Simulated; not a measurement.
PdF$_{2}$ in space group P4_2/mnm (No. 136; Pd on 2a, F on 4f) at seven volumes, r²SCAN in a plane-wave PAW code, shape and atoms relaxed at each. One row is withheld.

```
V (Å³/atom)  P (GPa)
-----------  -------
12.255         11.15
12.659             ?
13.063          3.05
13.467          0.00
13.871         -2.72
14.275         -4.86
14.679         -6.53
```

Task: Fit the shown pressures and predict the withheld one.

Result: P = (3/2)B₀(x^(7/2) − x^(5/2))[1 + (3/4)(B′ − 4)(x − 1)] with x = (V₀/V)^(2/3). Least squares on the six rows gives V₀ = 13.458 Å³/atom, B₀ = 94.3 GPa, B′ = 5.01. At V = 12.659, x = 1.0416 and P = 6.73 GPa. The run itself gave 6.75 GPa.

The workflow started from an entry of the Crystallography Open Database (COD). Its standing as an ambient phase is unchecked. The cell was relaxed with r²SCAN under the symmetry of its start; its stability against distortions is not shown here. No spin polarisation was allowed, whereas real rutile-type PdF$_{2}$ is an antiferromagnet with high-spin Pd²⁺: the pressures and fitted constants are those of a nonmagnetic state, not of the magnetic ground state.

Potentials: the later of the program's two PAW sets.
